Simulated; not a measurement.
LiGaO2 in space group R-3m (No. 166; Ga on 3a, Li on 3b, O on 6c), plane-wave PAW PBE. The conduction-band minimum lies at Γ, with 1 equivalent valley. Second derivatives d²E/dk² of the lowest band at one valley (eV·Å²), along Cartesian directions:

```json
[
 {"direction": "[100]", "d²E/dk²": "21.91"},
 {"direction": "[010]", "d²E/dk²": "21.91"},
 {"direction": "[001]", "d²E/dk²": "15.14"},
 {"direction": "[110]", "d²E/dk²": "21.91"},
 {"direction": "[101]", "d²E/dk²": "18.52"},
 {"direction": "[011]", "d²E/dk²": "18.52"}
]
```

Find the principal effective masses, the density-of-states mass and the conductivity mass.

Off-diagonal terms follow from H_xy = H[110] − (H_xx + H_yy)/2, and m*/mₑ = 7.620 eV·Å² over each eigenvalue: 0.35, 0.35, 0.50. One valley's DOS mass (m₁m₂m₃)^(1/3) = 0.39, conductivity mass 3/(Σ 1/mᵢ) = 0.39 mₑ.

What effective density of states Nc follows at 300 K for parabolic valleys?

Nc = 2.509e19 × 1 × (0.39)^(3/2) ≈ 6.1e18 cm⁻³.

A made-up cell: these elements were put on the sites of a structure type; the Crystallography Open Database copy checked does not list it. COD files the formula under space group No. 33, so this cell is another polymorph or a model. Its standing as an ambient phase is unchecked. The cell was relaxed with PBE under the symmetry of its start; whether a distortion lowers the energy is not shown. Spin–orbit coupling is left out wherever it is not named.

Potentials: the later of the program's two PAW sets.

Edges and masses are those of Kohn–Sham bands, whose gap is no quasiparticle gap.
